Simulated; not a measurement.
# Cold compression of LaS

```
La S
1.0
     0.00000    2.94160    2.94160
     2.94160    0.00000    2.94160
     2.94160    2.94160    0.00000
La S
1 1
Direct
  0.00000 0.00000 0.00000
  0.50000 0.50000 0.50000
```

The base volume is that of a database entry, with shape and atoms relaxed on PAW files at held volume, so it needn't be at zero pressure; the structure needn't be the stable phase, at rest or compressed.

Its volume is scaled, and at each volume shape and atoms are relaxed on PAW files; all methods then take that cell.

All numbers are r²SCAN results (scalar-relativistic) from the program, with a Γ-centred 11×11×11 k mesh, Fermi–Dirac smearing of 0.05 eV, no spin polarisation. Methods: LAPW: all electrons, basis error target 1 meV/atom; PAW: frozen-core files, cutoff 500 eV; crystal datasets: all electrons, by PAW datasets that the program makes for each cell.

Energies are extrapolated to zero smearing and count from the unscaled cell; pressure is positive in compression; gaps take the mesh and a band path. No temperature or zero-point motion is included.

Spin–orbit coupling is left out, which matters for the heavy atoms. The PAW files were made under PBE.

```
V/V0  V (Å³/atom)  P LAPW (GPa)  ΔE LAPW (eV/atom)  P PAW − LAPW (GPa)  ΔE PAW − LAPW (meV/atom)  space group  shortest distance (Å)
1.00        25.45          0.29              0.000               -0.03                       0.0        Fm-3m                  2.942
0.90        22.91         11.62              0.086               -0.04                      -0.6        Fm-3m                  2.840
0.75        19.09             ?              0.717               -0.06                      -1.9        Fm-3m                  2.673
0.60        15.27         129.4              2.659                0.07                      -2.1        Fm-3m                  2.481
```

Q: Fill in "P LAPW (GPa)" for the row "0.75".

A: 46.1.

Q: From the table, what is the rise of the enthalpy H = E + pV up to the last row, and how stiff is the crystal between the last two rows?

A: ΔH = 2.659 eV + (129.4 GPa × 15.27 Å³ − 0.29 GPa × 25.45 Å³) × 0.006242 eV/(GPa·Å³) = 14.95 eV/atom, of which pV makes 82 %. The mean bulk modulus there is −ΔP/Δln V = 373 GPa.

Q: At the smallest volume, how far do crystal datasets lie from LAPW in pressure?

A: crystal datasets: 0.00 GPa, on a LAPW pressure of 129.4 GPa.

Q: How do the Löwdin populations by LAPW change from the unscaled cell to the last row?

A: La 5s 1.96 → 1.88, La 5p 5.97 → 5.89, La 5d 2.16 → 2.82, La 4f 0.22 → 0.37, S 3s 1.63 → 1.42, S 3p 4.65 → 4.20 electrons an atom. 

Timing: 9 timed runs behind this (inputs of 2 atoms) took 9.5 to 36 s of wall time each (median 27 s), on one thread of Intel Xeon Platinum 8375C (Ice Lake). Launch command: `dft run input.yaml --threads 1 --pin off --max-ram 2048MiB --backend cpu --events-out ev --progress --plain --runs-dir out`. The hosts were shared, so the times are rough. The program was a development build.
